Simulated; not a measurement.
Calculated electric field gradients for BaB₁₂H₁₂

The cell is a computed structure from the Materials Project (it need not be an observed phase), taken as it stands.

```
CELL_PARAMETERS angstrom
7.30537 0.00000 0.00000
-3.65268 6.32664 0.00000
0.00000 0.00000 11.81024
ATOMIC_POSITIONS crystal
Ba 0.66667 0.33333 0.26314
Ba 0.33333 0.66667 0.76314
B 0.91479 0.38613 0.61094
B 0.47134 0.08521 0.61094
B 0.61387 0.52866 0.61094
B 0.52866 0.61387 0.11094
B 0.38613 0.91479 0.11094
B 0.08521 0.47134 0.11094
B 0.51240 0.30026 0.52479
B 0.78786 0.48760 0.52479
B 0.69974 0.21214 0.52479
B 0.21214 0.69974 0.02479
B 0.30026 0.51240 0.02479
B 0.48760 0.78786 0.02479
B 0.82006 0.36497 0.75159
B 0.54491 0.17994 0.75159
B 0.63503 0.45509 0.75159
B 0.45509 0.63503 0.25159
B 0.36497 0.82006 0.25159
B 0.17994 0.54491 0.25159
B 0.41730 0.28065 0.66542
B 0.86335 0.58270 0.66542
B 0.71935 0.13665 0.66542
B 0.13665 0.71935 0.16542
B 0.28065 0.41730 0.16542
B 0.58270 0.86335 0.16542
H 0.08933 0.42176 0.58800
H 0.33244 0.91067 0.58800
H 0.57824 0.66756 0.58800
H 0.66756 0.57824 0.08800
H 0.42176 0.08933 0.08800
H 0.91067 0.33244 0.08800
H 0.39982 0.27575 0.44538
H 0.87593 0.60018 0.44538
H 0.72425 0.12407 0.44538
H 0.12407 0.72425 0.94538
H 0.27575 0.39982 0.94538
H 0.60018 0.87593 0.94538
H 0.92532 0.38404 0.83344
H 0.45872 0.07468 0.83344
H 0.61596 0.54128 0.83344
H 0.54128 0.61596 0.33344
H 0.38404 0.92532 0.33344
H 0.07468 0.45872 0.33344
H 0.24078 0.24186 0.68540
H 0.00108 0.75922 0.68540
H 0.75814 0.99892 0.68540
H 0.99892 0.75814 0.18540
H 0.24186 0.24078 0.18540
H 0.75922 0.00108 0.18540
```

Atoms are numbered from 1 in the order listed; like atoms form one site, named after its first atom.

All values are calculated (DFT, r2SCAN, plane waves and PAW, scalar-relativistic, 500 eV cutoff, Γ-centred 5×5×3 k-points, Fermi–Dirac smearing 0.05 eV), not measured.

Conventions: |V_zz| ≥ |V_yy| ≥ |V_xx|, η = (V_xx − V_yy)/V_zz, C_Q = eQV_zz/h. ν_Q = 3|C_Q|/[2I(2I − 1)].

¹³⁵Ba: I = 3/2, Q = 153.0 mb; B-11: I = 3/2, Q = 40.59 mb; H-2: I = 1, Q = 2.858 mb. Quadrupole moments are those of Pyykkö's year-2017 table.

Question: Which values are expected at the nuclei?

Answer: 

```tsv
site	atoms (order as listed)	first shell	C_Q (MHz)	η	ν_Q (MHz)
Ba	1, 2	12 H at 2.73–2.97 Å	-8.38	0.00	4.19
B3	3, 4, 5, 6, 7, 8	1 H at 1.20 Å, 5 B at 1.77–1.78 Å; also 1 Ba at 3.24 Å	-0.683	0.12	0.342
B9	9, 10, 11, 12, 13, 14	1 H at 1.20 Å, 5 B at 1.77–1.78 Å; also 1 Ba at 3.26 Å	-0.693	0.07	0.346
B15	15, 16, 17, 18, 19, 20	1 H at 1.20 Å, 5 B at 1.77–1.78 Å; also 1 Ba at 3.27 Å	-0.700	0.14	0.350
B21	21, 22, 23, 24, 25, 26	1 H at 1.20 Å, 5 B at 1.77–1.78 Å	-0.827	0.13	0.414
H27	27, 28, 29, 30, 31, 32	1 B at 1.20 Å	0.135	0.08	0.203
H33	33, 34, 35, 36, 37, 38, …	1 B at 1.20 Å	0.134	0.07	0.201
H45	45, 46, 47, 48, 49, 50	1 B at 1.20 Å	0.135	0.05	0.202
```

An axis of threefold or higher order runs through Ba, so V_zz lies along it and η is zero. At B3, B9, B15 and B21 V_zz points along its shortest bond, to H (within 3°) in each case. At H27, H33 and H45 V_zz points along its bond to B (within 3°) in each case.

Without spin–orbit coupling (the program notes it for Ba) the gradients can shift by some per cent, and by up to a factor of two, as the program warns.

Hardware: 1 thread of Arm Neoverse V2 (aarch64; 8 cores open to the job, memory cap 2.5 GiB, no GPU), a shared host with a load of 0.5 a core. Wall time 3.8 min, CPU time 3.8 min, peak memory 1.9 GiB.
